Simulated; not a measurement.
Input:

Starting cell, SnS2 (CdI2 type):

```
CELL_PARAMETERS angstrom
      3.66087     0.00000     0.00000
     -1.83044     3.17041     0.00000
      0.00000     0.00000     5.96417
ATOMIC_POSITIONS crystal
  Sn 0.00000 0.00000 0.00000
  S  0.33333 0.66667 0.24555
  S  0.66667 0.33333 0.75445
```

Scan: atom 1 (Sn, nearest neighbour S at 2.571 Å; its periodic images, 3.7 Å or more away, move with it) is displaced towards the nearest neighbour, direction (0.712, 0.411, -0.570) in Cartesian axes, by s. The other atoms stay.

Computed with r2SCAN+rVV10 (plane waves to 500 eV, PAW, scalar-relativistic). k mesh 8×8×5 (Γ-centred), Fermi-Dirac smearing 0.05 eV. E stands for the smeared free energy. SnS2 was relaxed with its symmetry unable to fall. The zero of ΔE is the undisplaced structure.

The scan covers s from -0.260 to 0.260 Å in 11 points.

### Question
Is this a single well or a double well?

### Answer
A single well with its minimum at or next to zero displacement.

### Question
Is the energy the same for equal positive and negative displacements?

### Answer
Even: the same for both signs. With its periodic images moving along, the atom's site symmetry in this cell is -3m..

### Question
What force acts on the atom along the line at s = -0.260 Å?

### Answer
3.23 eV/Å.

### Question
What is the force constant k = d²E/ds² of this move at s = 0?

### Answer
10.4 eV/Å².

(A displaced cell: forces are minus the slopes of the energy, force constants its curvatures, and phonons follow from these.)
